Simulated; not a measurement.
An input:

Input:
```yaml
crystal:
  lattice:
    - [1.5758, -6.867, 0.0]
    - [1.5758, 6.867, 0.0]
    - [0.0, 0.0, 3.0443]
  atoms:
    - { symbol: Al, position: [0.69871, 0.30129, 0.25] }
    - { symbol: Al, position: [0.30129, 0.69871, 0.75] }
    - { symbol: B, position: [0.46636, 0.53364, 0.75] }
    - { symbol: B, position: [0.53364, 0.46636, 0.25] }
    - { symbol: Ru, position: [0.08953, 0.91047, 0.75] }
    - { symbol: Ru, position: [0.91047, 0.08953, 0.25] }
kpoints:
  mp_grid: { grid: [8, 8, 8] }
basis: { xc_grid: 2 }
hamiltonian:
  xc: pbe
  pseudopotentials: { kind: paw }
scf:
  occupations: { method: gaussian, width: 0.05 }
relax:
  f_tol: 0.02
  max_steps: 150
  cell: {}
output: { eigenvalues: true }
```

Q: How many symmetry operations and irreducible k-points will the run report?

A: 8 operations, 105 of 512 k-points.

Q: With a cutoff of 420 eV, how many plane waves at Γ?

A: 1297.

It took around 110 core-seconds (rough) on shared server cores.

Space group Cmcm. The start of the workflow was typed in or built on a structure type; neither database checked (COD, Materials Project) lists it. Whether it is the stable phase at ambient conditions was not checked. Symmetry was held in the PBE relaxation; its stability against distortions is not shown here. No spin polarisation was allowed.

Potentials: the later of the program's two PAW sets.

The program is a plane-wave DFT code.
